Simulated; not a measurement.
Nb2H2NO2 as a free-standing sheet: computed properties

Nb2H2NO2:
```
CELL_PARAMETERS angstrom
      2.95886     0.00000     0.00000
     -1.47943     2.56244     0.00000
      0.00000     0.00000    42.00000
ATOMIC_POSITIONS crystal
  H  0.33333 0.66667 0.40949
  O  0.33333 0.66667 0.43283
  Nb 0.66667 0.33333 0.46691
  N  0.00000 0.00000 0.50000
  Nb 0.33333 0.66667 0.53309
  O  0.66667 0.33333 0.56717
  H  0.66667 0.33333 0.59051
```
The layer is periodic in x and y and isolated along z.

Method: PBE in a plane-wave PAW code. Lattice and atoms are relaxed at this level; other levels are named.

Structure:

- In-plane lattice = a = 2.959 Å
- Distance between the outermost nuclei = 7.60 Å

Electronic structure:

Electronic character: metallic
Work function: 2.26 eV
Gap with spin–orbit coupling: none

Phonons:

- Highest zone-centre frequency: 102.50 THz
- Dynamical stability at Γ: no clearly imaginary mode

Space group P-3m1 (M2XT2 MXene (fcc sites)-type). The layer was typed in or built on a layer type; whether it exists free-standing was not checked. The cell was relaxed with PBE under the symmetry of its start. The workflow began spin-polarised and lost its moments. As this level gives no gap, phonon frequencies hold no LO–TO term and depend on the k-mesh and smearing (Fermi–Dirac, 0.1 eV here). Scalar-relativistic: spin–orbit coupling is off unless named, which matters more the heavier the elements.

Potentials: the later of the program's two PAW sets.
